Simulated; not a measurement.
A starting guess for WC:

```yaml
crystal:
  lattice:
    - [2.90200, 0.00000, 0.00000]
    - [-1.45100, 2.51321, 0.00000]
    - [0.00000, 0.00000, 2.83100]
  atoms:
    - { symbol: W, position: [0.00000, 0.00000, 0.00000] }
    - { symbol: C, position: [0.66667, 0.33333, 0.50000] }
```

Question: What pressure does PBE in a plane-wave PAW code find here?

Answer: 7.8 GPa.

Question: Cell and atoms are relaxed under the start's symmetry. What changes?

Answer: The volume grows by 2.0 % and the energy changes by -5 meV/atom; space group P-6m2. Structure at the end of this first relaxation, on a coarse k-mesh:
```yaml
crystal:
  lattice:
    - [2.92231, 0.00000, 0.00000]
    - [-1.46116, 2.53080, 0.00000]
    - [0.00000, 0.00000, 2.84655]
  atoms:
    - { symbol: W, position: [0.00000, 0.00000, 0.00000] }
    - { symbol: C, position: [0.66667, 0.33333, 0.50000] }
```

The PBE relaxation kept the symmetry of its start. No spin polarisation was allowed. Spin–orbit coupling is left out wherever it is not named.

Potentials: the later of the program's two PAW sets.
